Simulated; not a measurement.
## Sn3Bi: how the energy converges with the cutoff

Sn3Bi, Fm-3m, a = 7.698 Å. The structure is a Materials Project entry; whether it is the stable form wasn't checked. The program: PBEsol, PAW, cutoff varied, Γ-centred 10×10×10 mesh on 4 atoms, Gaussian smearing 0.10 eV; no spin polarisation. Single points at one geometry, the cutoff alone changed; ΔE is the energy at zero smearing over the run at 850 eV (runs within 0.3 meV/atom of it are left out). The runs up to 380 eV lie under the cutoff recommended for these PAW datasets.

| cutoff (eV) | ΔE (meV/atom) |
| --- | --- |
| 150 | 47006.56 |
| 200 | 5993.05 |
| 250 | 638.34 |
| 300 | ? |
| 350 | 3.58 |
| 380 | 1.91 |
| 420 | 1.11 |
| 460 | 0.47 |

Q: Assume ΔE falls exponentially with the cutoff, fit y = ln ΔE against x, the cutoff in eV, to the other rows, and predict the missing value.

A: y = 10.758, 8.698, 6.459, 1.275, 0.647, 0.104, -0.755. Means x = 315.7, y = 3.8837; Σ(Δx)² = 82171, ΣΔxΔy = -3226; the slope is their ratio. y = 16.28 − 0.03927 x, a factor of ten per 59 eV. At 300 eV this gives ΔE = 89.93 meV/atom. The run gave 48.99, a ratio of 1.84. Between neighbouring rows the decay runs from a factor of ten per 44 eV to one per 170 eV, so one exponential is only a rough guide.

Time and hardware: 12 of the runs behind this (PBEsol single point; inputs of 4 atoms) took 3.2 to 25 s of wall time each (median 7.6 s), on one thread of Intel Xeon 6975P-C (Granite Rapids) or Intel Xeon at 2.7 GHz. The hosts were shared, and the program was a development build.
